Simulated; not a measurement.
AlGaAs2 in space group P-4m2 (No. 115; Ga on 1a, As on 2g, Al on 1c) at seven volumes, PBEsol in a plane-wave PAW code, shape and atoms relaxed at each. One row is withheld.

| V (Å³/atom) | P (GPa) |
|---|---|
| 20.712 | 8.22 |
| 21.395 | 5.02 |
| 22.078 | 2.31 |
| 22.760 | 0.00 |
| 23.443 | ? |
| 24.126 | -3.62 |
| 24.809 | -5.02 |

Problem. Fit the shown pressures and predict the withheld one.

Solution. Third-order Birch–Murnaghan: P = (3/2)B₀(x^(7/2) − x^(5/2))[1 + (3/4)(B′ − 4)(x − 1)] with x = (V₀/V)^(2/3). Least squares on the six rows gives V₀ = 22.761 Å³/atom, B₀ = 70.62 GPa, B′ = 4.45. At V = 23.443, x = 0.9805 and P = -1.95 GPa. The run itself gave -1.96 GPa.

The start of the workflow was typed in or built on a structure type; neither database checked (COD, Materials Project) lists it. Its standing as an ambient phase is unchecked. The PBEsol relaxation kept the symmetry of its start; whether a distortion lowers the energy is not shown.

Potentials: the earlier of the program's two PAW sets. The files were generated under PBE; for other functionals the program regenerates the frozen cores, and for LDA and PBEsol the local potential too.
